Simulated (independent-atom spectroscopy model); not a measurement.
Simulated: specular X-ray reflectivity by Parratt recursion with Névot-Croce roughness and Henke factors; no beam divergence or background; θ is the grazing angle of incidence, not 2θ. Photon energy 6930.3 eV (λ = 1.7890 Å).

Question: A film of AlN lies on InP (density 4.81 g/cm³, roughness 0.65 nm). What thickness, density and surface roughness give this curve?

```
θ (°)  log₁₀ R
  0.1    -0.01
 0.15    -0.01
  0.2    -0.02
 0.25    -0.04
  0.3    -0.09
 0.35    -0.57
  0.4    -2.18
 0.45    -2.71
  0.5    -2.20
 0.55    -2.11
  0.6    -2.17
 0.65    -2.30
  0.7    -2.50
 0.75    -2.78
  0.8    -3.13
 0.85    -3.62
  0.9    -4.30
 0.95    -4.43
    1    -4.05
 1.05    -3.85
  1.1    -3.78
 1.15    -3.80
  1.2    -3.90
 1.25    -4.07
  1.3    -4.31
 1.35    -4.65
  1.4    -5.17
 1.45    -6.19
  1.5    -6.25
 1.55    -5.51
  1.6    -5.24
 1.65    -5.14
  1.7    -5.15
 1.75    -5.23
  1.8    -5.38
 1.85    -5.60
  1.9    -5.91
 1.95    -6.36
    2    -6.98
 2.05    -7.19
  2.1    -6.79
 2.15    -6.56
  2.2    -6.47
 2.25    -6.47
  2.3    -6.54
 2.35    -6.67
  2.4    -6.86
 2.45    -7.10
  2.5    -7.39
 2.55    -7.67
```

Answer: The curve was made with thickness 9.03 nm, density 2.94 g/cm³ and roughness 0.89 nm. In a fit the fringe spacing fixes the thickness, the fringe contrast the density (the film is lighter than the substrate, whose critical angle can dominate), and the decay at high angle the roughness. Three successive clear minima on this grid, from 0.95° to 2.05°, give λ/(2Δsin θ) ≈ 9.3 nm without a refraction correction.
